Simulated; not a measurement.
Bi2TeO2:
```yaml
crystal:
  lattice:
    - [-1.98355, 1.98355, 6.31340]
    - [1.98355, -1.98355, 6.31340]
    - [1.98355, 1.98355, -6.31340]
  atoms:
    - { symbol: Bi, position: [0.34754, 0.34754, 0.00000] }
    - { symbol: Bi, position: [0.65246, 0.65246, 0.00000] }
    - { symbol: O, position: [0.75000, 0.25000, 0.50000] }
    - { symbol: O, position: [0.25000, 0.75000, 0.50000] }
    - { symbol: Te, position: [0.00000, 0.00000, 0.00000] }
```

Relaxed with PBEsol. Special points in fractions of this cell's reciprocal vectors: Γ (0.000, 0.000, 0.000); X (0.000, 0.000, 0.500); P (0.250, 0.250, 0.250); N (0.000, 0.500, 0.000); M (0.500, 0.500, -0.500); S (0.275, 0.725, -0.275); S0 (-0.275, 0.275, 0.275); R (-0.049, 0.049, 0.500); G (0.500, 0.500, -0.049).

Q: List the band energies nearest the Fermi level at these points for PBEsol in a plane-wave PAW code.

A: In eV from the Fermi level; about four levels below and three above (degenerate sets whole), none deeper than 8.9 eV; points with the same levels are listed once.

```tsv
k	below	above
Γ	-2.06 -1.30 -1.30 -0.18	3.57 3.95 3.95
X	-2.59 -2.58 -2.57 -1.32 -0.14	2.23 2.53 3.13
P	-3.32 -3.32 -2.59 -2.59 -1.41	0.93 0.93 2.30
N	-3.21 -1.74 -1.11 -0.02	2.15 2.70 3.19
M	-2.81 -1.24 -0.81 -0.81	0.49 1.98 2.01 2.01
S	-3.48 -1.76 -1.10 -0.02	2.21 2.85 3.22
R	-2.64 -2.60 -2.54 -1.62	0.26 2.21 2.53
```

Space group I4/mmm. The start of the workflow was typed in or built on a structure type; neither database checked (COD, Materials Project) lists it. Whether it is the stable phase at ambient conditions was not checked. The PBEsol relaxation kept the symmetry of its start; its stability against distortions is not shown here. A small band overlap can be real or an error of a semilocal functional. The Fermi level of a semimetal is unsure by some 0.05 eV on such meshes. Scalar-relativistic: spin–orbit coupling is off unless named, which matters more the heavier the elements.

Potentials: the earlier of the program's two PAW sets. The files were generated under PBE; for other functionals the program regenerates the frozen cores, and for LDA and PBEsol the local potential too.
